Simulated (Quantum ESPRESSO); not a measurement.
Quadrupole interaction in Cs2NaLuCl6

```xyz
10
Lattice="0.0000 5.4094 5.4094 5.4094 0.0000 5.4094 5.4094 5.4094 0.0000" Properties=species:S:1:pos:R:3 pbc="T T T"
Cs     8.1141     8.1141     8.1141
Cs     2.7047     2.7047     2.7047
Na     5.4094     5.4094     5.4094
Lu     0.0000     0.0000     0.0000
Cl     2.5901     5.4094     5.4094
Cl     8.2287     5.4094     5.4094
Cl     5.4094     2.5901     5.4094
Cl     5.4094     8.2287     5.4094
Cl     5.4094     5.4094     2.5901
Cl     5.4094     5.4094     8.2287
```
The cell comes from the Materials Project (a computed structure). It is Cs2NaLuCl6 in Fm-3m; whether this form has been observed was not checked. Stability against distortions was not tested. Forces on the atoms reach 0.23 eV/Å at this level. The run has no spin polarisation.

Computed: field gradients by a PBE PAW density (pw.x of a modified build of Quantum ESPRESSO, JTH datasets) with the all-electron reconstruction of Petrilli and co-workers, 30 Ha, k-mesh 4×4×4 through Γ.

```csv
site,site symmetry,Vzz (a.u.),η_Q,∣C_Q∣ (MHz)
"Cs (atoms 1, 2)",-43m,0,–,0 (¹³³Cs)
Na (atom 3),m-3m,0,–,0 (²³Na)
Lu (atom 4),m-3m,0,–,0 (¹⁷⁵Lu)
"Cl (atoms 5, 6, 7, 8, 9, 10)",4mm,0.513,0.00,9.84 (³⁵Cl)
```

Quadrupole moments taken as inputs (sizes, barn, from the tables of PySCF and pymatgen): ¹³³Cs 0.00343, ²³Na 0.104, ¹⁷⁵Lu 3.49, ³⁵Cl 0.0817.

Principal values are ordered |Vxx| ≤ |Vyy| ≤ |Vzz|, η = (Vxx − Vyy)/Vzz, and C_Q = eQVzz/h is given by its size. Cores are frozen. Against all-electron runs on small test molecules, this scheme's |Vzz| missed by −3 to −9 % on Cl.
